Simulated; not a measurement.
In$_{2}$Se$_{3}$ (P3m1), relaxed with PBE+D3(BJ) (plane waves, PAW): a = 3.9254 Å, b = 3.9254 Å, c = 9.4249 Å, α = 90.00°, β = 90.00°, γ = 120.00°.

* **ΔH_f (eV/atom)**: -0.38

The same phase is relaxed and computed with LDA in the same code. What are the cell and these values now?

a = 3.8848 Å, b = 3.8848 Å, c = 9.0795 Å, α = 90.00°, β = 90.00°, γ = 120.00°.

- ΔH_f (eV/atom): -0.37

Typed or built starts, not in the databases checked: In2Se3, P3m1 (Pearson symbol hP5). Weakly bound layers, chains or molecules computed without a dispersion correction, so cells and soft constants are ill determined: In2Se3, P3m1 (Pearson symbol hP5) with LDA. All cells were relaxed under the symmetry of their starts (and spin orders); stability against distortions was not tested throughout. Spin–orbit coupling is left out wherever it is not named.

Potentials: the earlier of the program's two PAW sets. The files were generated under PBE; for other functionals the program regenerates the frozen cores, and for LDA and PBEsol the local potential too.

The program is a plane-wave DFT code.

Formation energies count from the lowest solids of the elements computed at the same level, not from gases.
